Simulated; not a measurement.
An input:

Input:
```yaml
crystal:
  lattice:
    - [4.881524, 0.0, 0.0]
    - [0.0, 4.881524, 0.0]
    - [0.0, 0.0, 3.143726]
  atoms:
    - { symbol: Ir, position: [0.0, 0.0, 0.0] }
    - { symbol: Ir, position: [0.5, 0.5, 0.5] }
    - { symbol: O, position: [0.30496, 0.30496, 0.0] }
    - { symbol: O, position: [0.80496, 0.19504, 0.5] }
    - { symbol: O, position: [0.19504, 0.80496, 0.5] }
    - { symbol: O, position: [0.69504, 0.69504, 0.0] }
kpoints:
  mp_grid: { grid: [5, 5, 8] }
basis: { xc_grid: 2 }
hamiltonian:
  xc: pbe
  pseudopotentials: { kind: paw }
scf:
  occupations: { method: gaussian, width: 0.05 }
relax:
  f_tol: 0.02
  max_steps: 150
  cell: {}
output: { eigenvalues: true }
```

How many symmetry operations and irreducible k-points will the run report?

16 operations, 30 of 200 k-points.

With a cutoff of 420 eV, how many plane waves at Γ?

1455.

It took very roughly 20 core-seconds on shared server cores.

Space group P4_2/mnm (rutile). Symmetry was held in the PBE relaxation. No spin polarisation was allowed. Spin–orbit coupling is left out wherever it is not named.

Potentials: the later of the program's two PAW sets.

The program is a plane-wave DFT code.
